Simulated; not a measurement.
This cell of HgSe (zinc blende) is off equilibrium:

```xyz
2
Lattice="0.0000 3.0666 3.0666 3.0666 0.0000 3.0666 3.0666 3.0666 0.0000" Properties=species:S:1:pos:R:3 pbc="T T T"
Se     1.5333     1.5333     1.5333
Hg    -0.0624    -0.0624    -0.0624
```

These are PBEsol (plane waves to 420 eV, PAW, scalar-relativistic) values and carry that method's errors. k mesh 8×8×8 (Γ-centred), Fermi-Dirac smearing 0.05 eV. The energy includes the smearing's −TS. Compression counts positive. With partly filled bands, energies and forces of such displacements shift with the k mesh and the smearing. At this level the bands of HgSe touch or barely overlap. HgSe was relaxed with its symmetry unable to fall. Spin-orbit coupling is left out, though Hg is heavy. The PAW data are the program's earlier set.

Problem. Predict the force on every atom, in eV/Å.

Solution. 
```
atom      Fx      Fy      Fz
----  ------  ------  ------
Se1   -0.154  -0.154  -0.154
Hg2    0.154   0.154   0.154
```

Problem. What is the stress tensor (GPa)?

Solution. 
```
    0.2     -0.7     -0.7
   -0.7      0.2     -0.7
   -0.7     -0.7      0.2
```
The pressure, a third of the trace, is 0.2 GPa.

Problem. In it atom 2 sits (-0.062, -0.062, -0.062) Å away from its relaxed site. What is its energy relative to the relaxed cell?

Solution. 16 meV/cell.

(For displaced atoms, the force is minus the slope of the energy, and its curvature is a force constant, which sets phonon frequencies.)
